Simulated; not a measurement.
GeSe:
```xyz
8
Lattice="11.1983 0.0000 0.0000 0.0000 3.7892 0.0000 0.0000 0.0000 4.6696" Properties=species:S:1:pos:R:3 pbc="T T T"
Ge     1.4371     0.9473     0.5633
Ge     9.7612     2.8419     4.1063
Ge     4.1620     2.8419     2.8981
Ge     7.0362     0.9473     1.7715
Se     9.5155     0.9473     2.4040
Se     1.6828     2.8419     2.2656
Se     7.2819     2.8419     0.0692
Se     3.9164     0.9473     4.6004
```

This is the r²SCAN-relaxed structure.

**Question.** All from the unnamed program at the r²SCAN level (PAW), unless another level is named. Predict the band gap.

**Answer.** 1.12 eV (direct).

**Question.** Predict the formation energy from the elements (no fitted shifts).

**Answer.** -0.20 eV/atom.

**Question.** Give the valence-band maximum.

**Answer.** at Γ.

Space group Pnma. The r²SCAN relaxation kept the symmetry of its start. A crystal of weakly bound layers computed without a dispersion correction: the cell and the soft elastic constants depend strongly on that. The references are the lowest solids computed at this level, not always the standard phases. Scalar-relativistic: spin–orbit coupling is off unless named, which matters more the heavier the elements.

Potentials: the earlier of the program's two PAW sets.
